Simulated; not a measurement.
A: SiC (4H type, space group P6_3mc), a = 3.094 Å, b = 3.094 Å, c = 10.129 Å, α = 90.00°, β = 90.00°, γ = 120.00°
B: ZnGeP2 (chalcopyrite), a = b = 5.500 Å, c = 10.844 Å, α = β = γ = 90.00°
C: ZrSi$_{2}$ (C49 type, space group Cmcm), a = 3.7044 Å, b = 14.7922 Å, c = 3.6789 Å, α = β = γ = 90.00°
D: InAgTe₂ (chalcopyrite), a = b = 6.569 Å, c = 13.003 Å, α = β = γ = 90.00°

Scan: energy against volume (even scaling of the relaxed cell, symmetry kept). One method and one kind of scan serve all of them; meshes and ranges differ. All were relaxed with their symmetry unable to fall. Relaxed ZnGeP2 has the space group of a phase filed in the COD or a table of measured cells, and wasn't matched to it further. Relaxed ZrSi2 has the space group of a phase filed in the COD or a table of measured cells, and wasn't matched to it further. Spin-orbit coupling is left out. ZrSi2 is run without spin polarisation.

Task: Rank these by bulk modulus at fixed cell shape (fitted) (highest first), as PBE (plane waves to 420 eV, PAW, scalar-relativistic) gives it.

Result: A (213 GPa), C (128 GPa), B (74.2 GPa), D (36.6 GPa)

(A scan under strain: stresses follow from slopes of the energy per volume, elastic moduli from its curvatures.)
